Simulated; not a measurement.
MgO:
Space group P4₂/mnm (No. 136); a = b = 5.5107 Å, c = 3.2764 Å, α = β = γ = 90.00°

```json
[
 {"atom": "Mg", "site": "4g", "symmetry": "m.2m", "x": "0.1795", "y": "0.1795", "z": "0.5000"},
 {"atom": "O", "site": "4f", "symmetry": "m.2m", "x": "0.3166", "y": "0.3166", "z": "0.0000"}
]
```

Relaxed with PBEsol.

Problem. Which orbitals make up the states near the band edges in PBEsol in a plane-wave PAW code?

Solution. Top 1 eV of the valence band: O 2p 97 %. Bottom 1 eV of the conduction band: Mg 3s 62 %, O 2s 25 %, O 2p 10 %. Projections are on Löwdin-orthogonalised atomic valence shells; empty p or d shells of many metals are not among them.

Problem. Tabulate the density of states.

Solution. States/eV per cell of 8 atoms, in 0.25 eV bins, energy from the valence-band maximum.

| E (eV) | total | O 2p | Mg 3s | O 2s |
|---|---|---|---|---|
| -7.86 | 0.00 | 0.00 | 0.00 | 0.00 |
| -7.61 | 0.00 | 0.00 | 0.00 | 0.00 |
| -7.36 | 0.00 | 0.00 | 0.00 | 0.00 |
| -7.11 | 0.00 | 0.00 | 0.00 | 0.00 |
| -6.86 | 0.00 | 0.00 | 0.00 | 0.00 |
| -6.61 | 0.00 | 0.00 | 0.00 | 0.00 |
| -6.36 | 0.00 | 0.00 | 0.00 | 0.00 |
| -6.11 | 0.00 | 0.00 | 0.00 | 0.00 |
| -5.86 | 0.00 | 0.00 | 0.00 | 0.00 |
| -5.61 | 0.00 | 0.00 | 0.00 | 0.00 |
| -5.36 | 0.00 | 0.00 | 0.00 | 0.00 |
| -5.11 | 0.00 | 0.00 | 0.00 | 0.00 |
| -4.86 | 0.00 | 0.00 | 0.00 | 0.00 |
| -4.61 | 0.00 | 0.00 | 0.00 | 0.00 |
| -4.36 | 0.00 | 0.00 | 0.00 | 0.00 |
| -4.11 | 0.00 | 0.00 | 0.00 | 0.00 |
| -3.86 | 0.00 | 0.00 | 0.00 | 0.00 |
| -3.61 | 0.00 | 0.00 | 0.00 | 0.00 |
| -3.36 | 0.00 | 0.00 | 0.00 | 0.00 |
| -3.11 | 0.58 | 0.47 | 0.09 | 0.00 |
| -2.86 | 4.23 | 3.53 | 0.58 | 0.03 |
| -2.61 | 7.30 | 6.14 | 0.90 | 0.08 |
| -2.36 | 6.69 | 5.58 | 0.89 | 0.08 |
| -2.11 | 8.06 | 6.70 | 1.06 | 0.14 |
| -1.86 | 4.14 | 3.59 | 0.38 | 0.07 |
| -1.61 | 5.04 | 4.58 | 0.25 | 0.06 |
| -1.36 | 5.44 | 5.08 | 0.15 | 0.03 |
| -1.11 | 7.04 | 6.70 | 0.11 | 0.03 |
| -0.86 | 12.26 | 11.81 | 0.11 | 0.02 |
| -0.61 | 12.84 | 12.47 | 0.08 | 0.02 |
| -0.36 | 16.25 | 15.92 | 0.04 | 0.01 |
| -0.11 | 6.13 | 6.03 | 0.01 | 0.00 |
| 0.14 | 0.00 | 0.00 | 0.00 | 0.00 |
| 0.39 | 0.00 | 0.00 | 0.00 | 0.00 |
| 0.64 | 0.00 | 0.00 | 0.00 | 0.00 |
| 0.89 | 0.00 | 0.00 | 0.00 | 0.00 |
| 1.14 | 0.00 | 0.00 | 0.00 | 0.00 |
| 1.39 | 0.00 | 0.00 | 0.00 | 0.00 |
| 1.64 | 0.00 | 0.00 | 0.00 | 0.00 |
| 1.89 | 0.00 | 0.00 | 0.00 | 0.00 |
| 2.14 | 0.00 | 0.00 | 0.00 | 0.00 |
| 2.39 | 0.00 | 0.00 | 0.00 | 0.00 |
| 2.64 | 0.00 | 0.00 | 0.00 | 0.00 |
| 2.89 | 0.00 | 0.00 | 0.00 | 0.00 |
| 3.14 | 0.00 | 0.00 | 0.00 | 0.00 |
| 3.39 | 0.01 | 0.00 | 0.00 | 0.00 |
| 3.64 | 0.08 | 0.00 | 0.05 | 0.02 |
| 3.89 | 0.13 | 0.01 | 0.08 | 0.03 |
| 4.14 | 0.19 | 0.02 | 0.12 | 0.05 |
| 4.39 | 0.25 | 0.03 | 0.15 | 0.06 |
| 4.64 | 0.32 | 0.05 | 0.19 | 0.07 |
| 4.89 | 0.40 | 0.07 | 0.24 | 0.08 |
| 5.14 | 0.48 | 0.08 | 0.28 | 0.09 |
| 5.39 | 0.58 | 0.10 | 0.34 | 0.09 |
| 5.64 | 0.69 | 0.12 | 0.41 | 0.10 |
| 5.89 | 0.83 | 0.15 | 0.48 | 0.11 |
| 6.14 | 1.00 | 0.18 | 0.58 | 0.12 |
| 6.39 | 1.24 | 0.21 | 0.71 | 0.13 |
| 6.64 | 1.48 | 0.24 | 0.81 | 0.12 |
| 6.89 | 1.85 | 0.26 | 0.93 | 0.12 |
| 7.14 | 2.57 | 0.27 | 1.04 | 0.12 |
| 7.39 | 2.41 | 0.26 | 1.00 | 0.10 |
| 7.64 | 2.40 | 0.22 | 0.84 | 0.08 |
| 7.89 | 4.30 | 0.29 | 0.96 | 0.08 |
| 8.14 | 4.71 | 0.28 | 0.66 | 0.05 |

Space group P4_2/mnm. The start of the workflow was typed in or built on a structure type; neither database checked (COD, Materials Project) lists it. It is not the phase usual at ambient conditions (space group No. 225). The PBEsol relaxation kept the symmetry of its start; its stability against distortions is not shown here.

Potentials: the earlier of the program's two PAW sets. The files were generated under PBE; for other functionals the program regenerates the frozen cores, and for LDA and PBEsol the local potential too.
